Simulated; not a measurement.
Migration: an O vacancy in wurtzite ZnO, 95 atoms, charge 0

Computed with an electronic-structure code, DFT, PBEsol, PAW, plane waves.

Command:

```sh
dft run in.yaml --threads 4 --pin off --max-ram 61750MiB --runs-dir r --events-out ev --progress --plain --backend cuda --devices 0, --max-vram 37GiB
```

The input less its lattice and atoms:

```yaml
crystal:
  symmetry: { detect: false }
kpoints:
  mp_grid: { grid: [1, 1, 1], shift: [0.25, 0.25, 0.25] }
hamiltonian:
  xc: pbesol
scf:
  occupations: { method: fermi_dirac, width: 0.01 }
neb:
  images: 5
  f_tol: 0.06
  max_iterations: 90
  relax_end_points: true
```

First end, relaxed:

```
Zn O
1.0
     9.68977    0.00000    0.00000
     0.00000   11.18878    0.00000
     0.00000    0.00000   10.42904
Zn O
48 47
Cartesian
  1.6257 0.9272 2.6039
  1.6240 0.9292 7.8074
  0.0036 3.7230 2.5960
  0.0024 3.7242 7.8141
  4.8474 0.9343 2.5961
  4.8467 0.9303 7.8132
  3.2346 3.7422 2.6086
  3.2521 3.7466 7.7978
  1.6204 6.5240 2.6095
  1.6323 6.5359 7.7976
  0.0021 9.3232 2.5973
  0.0014 9.3255 7.8115
  8.0686 0.9284 2.6043
  8.0690 0.9308 7.8077
  6.4611 3.7430 2.6081
  6.4408 3.7475 7.7992
  4.8459 6.5246 2.8560
  4.8468 6.5277 7.8329
  3.2421 9.3141 2.6071
  3.2349 9.2954 7.8005
  8.0759 6.5223 2.6082
  8.0616 6.5360 7.8009
  6.4530 9.3145 2.6079
  6.4590 9.2961 7.8016
  0.0035 1.8449 5.2022
  0.0009 1.8574 10.4221
  3.2481 1.8992 5.2046
  3.2331 1.8746 10.4168
  1.6210 4.6668 5.2111
  1.6208 4.6642 10.4119
  9.6884 7.4562 5.2049
  0.0019 7.4544 10.4129
  6.4426 1.9026 5.2046
  6.4585 1.8745 10.4170
  4.8460 4.8865 5.1312
  4.8456 4.6808 0.0377
  3.4010 7.3471 5.1338
  3.2434 7.4457 0.0388
  1.6407 10.2248 5.2028
  1.6239 10.2505 10.4165
  8.0763 4.6637 5.2125
  8.0722 4.6641 10.4119
  6.2955 7.3508 5.1361
  6.4460 7.4457 0.0417
  4.8456 10.2484 5.2112
  4.8452 10.2479 10.4107
  8.0516 10.2308 5.2033
  8.0670 10.2505 10.4169
  0.0027 1.8525 1.9742
  0.0019 1.8575 7.1806
  3.2342 1.8789 1.9703
  3.2359 1.8747 7.1821
  1.6165 4.6621 1.9647
  1.6166 4.6616 7.1871
  0.0030 7.4523 1.9693
  0.0017 7.4564 7.1833
  6.4606 1.8796 1.9705
  6.4567 1.8759 7.1821
  4.8483 4.7159 2.0171
  4.8466 4.6913 7.1179
  3.2764 7.4292 2.0202
  3.2515 7.4417 7.1203
  1.6284 10.2467 1.9705
  1.6243 10.2484 7.1813
  8.0802 4.6607 1.9646
  8.0771 4.6614 7.1887
  6.4190 7.4274 2.0242
  6.4424 7.4422 7.1226
  4.8477 10.2573 1.9637
  4.8465 10.2525 7.1883
  8.0665 10.2476 1.9709
  8.0686 10.2500 7.1822
  1.6389 0.9221 4.5838
  1.6211 0.9303 9.7893
  0.0035 3.7257 4.5784
  0.0013 3.7266 9.7936
  4.8465 0.9258 4.5751
  4.8456 0.9289 9.7923
  3.2734 3.7807 4.5882
  3.2475 3.7420 9.7836
  1.6542 6.5424 4.5898
  1.6290 6.5345 9.7841
  0.0001 9.3254 4.5741
  0.0005 9.3249 9.7915
  8.0536 0.9285 4.5843
  8.0702 0.9304 9.7895
  6.4205 3.7847 4.5878
  6.4442 3.7425 9.7855
  4.8457 6.5277 9.7913
  3.2547 9.2569 4.5856
  3.2321 9.2997 9.7865
  8.0368 6.5374 4.5877
  8.0620 6.5359 9.7883
  6.4380 9.2606 4.5861
  6.4584 9.2993 9.7879
```

The last end differs by the jump below and was relaxed too.

Atom 67 (O) jumps. The converged band:

```tsv
image	path length (Å)	energy (eV)	x of the mover (Å)	y (Å)	z (Å)
0	0.00	0.000	6.419	7.427	2.024
1	0.80	0.739	6.276	7.336	2.467
2	1.59	1.831	6.118	7.199	3.107
3	2.38	2.445	5.881	6.868	3.556
4	3.03	1.746	5.550	6.569	3.949
5	3.67	0.435	5.116	6.557	4.297
6	4.32	0.002	4.868	6.543	4.512
```

Highest image (3):

```xyz
95
Lattice="9.6898 0.0000 0.0000 0.0000 11.1888 0.0000 0.0000 0.0000 10.4290" Properties=species:S:1:pos:R:3 pbc="T T T"
Zn    1.5739    0.9229    2.5855
Zn    1.6338    0.9519    7.8155
Zn    9.6150    3.7370    2.5879
Zn    0.0096    3.7392    7.8285
Zn    4.8546    0.8727    2.5824
Zn    4.8676    0.9393    7.8148
Zn    3.1704    3.6694    2.5702
Zn    3.2390    3.7405    7.7930
Zn    1.4671    6.5074    2.5794
Zn    1.6241    6.5187    7.8398
Zn    9.6404    9.2917    2.6009
Zn    0.0292    9.3458    7.8406
Zn    8.0456    0.8790    2.5905
Zn    8.0912    0.9364    7.8210
Zn    6.4239    3.7284    2.5726
Zn    6.4964    3.7352    7.8046
Zn    4.6402    6.4594    2.2461
Zn    4.9008    6.5556    7.8644
Zn    3.2035    9.3198    2.5748
Zn    3.2655    9.3716    7.8240
Zn    7.7950    6.5713    2.6886
Zn    8.1000    6.5479    7.8225
Zn    6.4208    9.0734    2.5969
Zn    6.4923    9.3346    7.8181
Zn    0.0278    1.8864    5.2104
Zn    9.6722    1.8682   10.4231
Zn    3.2643    1.8741    5.1918
Zn    3.2300    1.8528   10.4153
Zn    1.6386    4.6650    5.2012
Zn    1.5990    4.6523   10.4247
Zn    0.0992    7.4966    5.2363
Zn    9.6318    7.4553    0.0321
Zn    6.5065    1.8497    5.1938
Zn    6.4626    1.8539   10.4223
Zn    4.9206    4.5262    5.2238
Zn    4.8406    4.6276   10.3451
Zn    3.0977    7.6135    5.2934
Zn    3.1774    7.4876   10.3538
Zn    1.6548   10.3134    5.2034
Zn    1.5956   10.2680    0.0034
Zn    8.1337    4.6842    5.2121
Zn    8.0528    4.6951    0.0087
Zn    6.5953    7.4990    5.2225
Zn    6.4760    7.4987    0.1940
Zn    4.9297   10.2767    5.1911
Zn    4.8625   10.2416    0.0087
Zn    8.1434   10.2809    5.2055
Zn    8.0573   10.2364    0.0201
O     9.6500    1.8623    1.9687
O     0.0156    1.8781    7.1866
O     3.2209    1.8062    1.9627
O     3.2551    1.8792    7.1661
O     1.5735    4.6399    1.9713
O     1.6265    4.6721    7.1718
O     9.5231    7.4158    2.0046
O     0.0418    7.4813    7.2087
O     6.4459    1.8522    1.9665
O     6.4768    1.8760    7.1699
O     4.7759    4.5664    1.8889
O     4.8672    4.7064    7.1517
O     3.0641    7.4687    1.9092
O     3.2695    7.4657    7.1994
O     1.5731   10.2396    1.9781
O     1.6447   10.2721    7.1766
O     8.0127    4.7118    1.9825
O     8.0949    4.6796    7.1886
O     5.8814    6.8684    3.5563
O     6.4766    7.4691    7.1454
O     4.8645   10.1743    1.9856
O     4.8774   10.2674    7.1679
O     8.0034   10.1943    1.9894
O     8.1081   10.2642    7.1848
O     1.6484    0.9694    4.5639
O     1.6031    0.9404    9.7874
O     0.0435    3.7364    4.5632
O     9.6619    3.7393    9.8011
O     4.8740    0.9548    4.5617
O     4.8448    0.9194    9.7898
O     3.2823    3.7726    4.5549
O     3.2045    3.7188    9.7589
O     1.7235    6.5274    4.5553
O     1.5681    6.5217    9.8002
O     0.0753    9.3444    4.5800
O     9.6845    9.3175    9.8094
O     8.1222    0.9521    4.5670
O     8.0703    0.9129    9.7937
O     6.5225    3.7342    4.5585
O     6.4670    3.7153    9.7686
O     4.8553    6.5508    9.8429
O     3.2885    9.3560    4.5603
O     3.2212    9.3541    9.7849
O     8.2572    6.5292    4.6450
O     8.0162    6.5515    9.7912
O     6.5409    9.3845    4.5695
O     6.4553    9.2991    9.7818
```

Q: What are the barriers forward and back?

A: 2.445 eV forward and 2.443 eV back, at the single k point (¼, ¼, ¼) without its symmetry partners. The one k point singles out an axis, so the ends can be distorted along it and jumps that symmetry makes equal can differ. 

Time: 3.3 min of wall time on one NVIDIA H100 with 4 processor threads, on a host shared with other runs; peak host memory 2.3 GiB.
